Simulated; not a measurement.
The relaxed structure here is a generated cell of SiC: the first start was made by a random draw of sites in a space group, and the end was not matched to a known phase here, so it may be hypothetical. Known forms of SiC include space group No. 186, 216.

A relaxed structure of SiC. Space group I4₁/amd (No. 141). Method: PBE (plane waves to 420 eV, PAW, scalar-relativistic).

```cif
data_C2Si2
_chemical_formula_sum 'C2 Si2'
_space_group_name_H-M_alt 'P 1'
_space_group_IT_number 1
_cell_length_a 3.89467
_cell_length_b 3.89467
_cell_length_c 3.89467
_cell_angle_alpha 102.681
_cell_angle_beta 102.681
_cell_angle_gamma 124.123
loop_
_space_group_symop_operation_xyz
  'x, y, z'
loop_
_atom_site_label
_atom_site_type_symbol
_atom_site_fract_x
_atom_site_fract_y
_atom_site_fract_z
_atom_site_occupancy
C1 C 0.00000 0.00000 0.00000 1
C2 C 0.75000 0.25000 0.50000 1
Si1 Si 0.50000 0.50000 0.00000 1
Si2 Si 0.25000 0.75000 0.50000 1
```

- Volume per atom: 10.80 Å³
- Density: 3.08 g/cm³
- Band gap: no gap (metallic)
- Density of states at the Fermi level: about 0.28 states/eV/atom (0.05 eV Fermi–Dirac broadening, 16×16×16 k-mesh)
- Shortest distances: C–Si 1.82 Å; C–C 2.60 Å; Si–Si 2.60 Å
- k-mesh: 16×16×16

No spin polarisation in the result.

The run could not lose the symmetry of its start: the end is stationary, and may be a saddle point rather than a minimum.

All atoms sit on sites fixed by symmetry, so only the cell could relax.
